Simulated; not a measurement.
YBrO:
```cif
data_Br2O2Y2
_chemical_formula_sum 'Y2 Br2 O2'
_space_group_name_H-M_alt 'P4/nmm :1'
_space_group_IT_number 129
_space_group_name_Hall 'P 4ab 2ab -1ab'
_cell_length_a 3.83329
_cell_length_b 3.83329
_cell_length_c 8.36285
_cell_angle_alpha 90.000
_cell_angle_beta 90.000
_cell_angle_gamma 90.000
loop_
_space_group_symop_operation_xyz
  'x, y, z'
  '-y+1/2, x+1/2, z'
  '-x, -y, z'
  'y+1/2, -x+1/2, z'
  'x+1/2, -y+1/2, -z'
  '-y, -x, -z'
  '-x+1/2, y+1/2, -z'
  'y, x, -z'
  '-x+1/2, -y+1/2, -z'
  'y, -x, -z'
  'x+1/2, y+1/2, -z'
  '-y, x, -z'
  '-x, y, z'
  'y+1/2, x+1/2, z'
  'x, -y, z'
  '-y+1/2, -x+1/2, z'
loop_
_atom_site_label
_atom_site_type_symbol
_atom_site_symmetry_multiplicity
_atom_site_Wyckoff_symbol
_atom_site_fract_x
_atom_site_fract_y
_atom_site_fract_z
_atom_site_occupancy
Y1 Y 2 c 0.00000 0.50000 0.13462 1
Br1 Br 2 c 0.50000 0.00000 0.33077 1
O1 O 2 a 0.00000 0.00000 0.00000 1
```

Relaxed at zero pressure with the unnamed program at the r²SCAN+D4 level (PAW).

Q: The volume is lowered by 3 % and shape and atoms relax at that volume. What pressure results, and how do the axes share the change?

A: 0.8 GPa; a -0.2 %, b -0.2 %, c -2.7 %; the energy rises by 1 meV/atom.

Q: The gap sampled on the k-mesh is 5.01 eV before. And after?

A: 4.94 eV.

Q: Give the new structure.

A: 
Space group P4/nmm, origin choice 1 (No. 129); a = b = 3.827 Å, c = 8.137 Å, α = β = γ = 90.00°

| atom | site | symmetry | x | y | z |
|---|---|---|---|---|---|
| Y | 2c | 4mm | 0.0000 | 0.5000 | 0.1383 |
| Br | 2c | 4mm | 0.5000 | 0.0000 | 0.3375 |
| O | 2a | -4m2 | 0.0000 | 0.0000 | 0.0000 |

The phase is kept; no other phase was compared at this pressure.

The first step of the workflow began from a Materials Project structure, measured or hypothetical; the Crystallography Open Database copy checked does not list it. Its standing as an ambient phase is unchecked. The r²SCAN+D4 relaxation kept the symmetry of its start; its stability against distortions is not shown here. No spin polarisation was allowed. Scalar-relativistic: spin–orbit coupling is off unless named, which matters more the heavier the elements.

Potentials: the later of the program's two PAW sets.
